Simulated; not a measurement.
Cr:
```xyz
2
Lattice="2.9321 0.0000 0.0000 0.0000 4.2587 0.0000 0.0000 0.0000 26.0000" Properties=species:S:1:pos:R:3 pbc="T T F"
Cr     0.0000     0.0000    13.0000
Cr     1.4661     2.1294    13.0000
```
The run is spin-polarised.
The layer is periodic in x and y and isolated along z.

Relaxed with r²SCAN+D4.

All from r²SCAN+D4 (plane waves, PAW), unless another level is named. Give the magnetic order.

antiferromagnetic.

Space group Cmmm (flat triangular-type). The layer was typed in or built on a layer type; whether it exists free-standing was not checked. It is flat by the symmetry kept. The cell was relaxed with r²SCAN+D4 under the symmetry of its start, as lowered by the spin order; its stability against distortions is not shown here. The final state is antiferromagnetic, chosen from 2 collinear starts compared on coarse meshes (ties went to the first, and starts can fall back to one state), not a proven ground state. Other orbital occupations within this spin state were not tried. For itinerant 3d metals, meta-GGAs of the SCAN family and hybrids are commonly reported to give too large moments. The pairwise dispersion correction was not fitted to metals.

Potentials: the later of the program's two PAW sets.
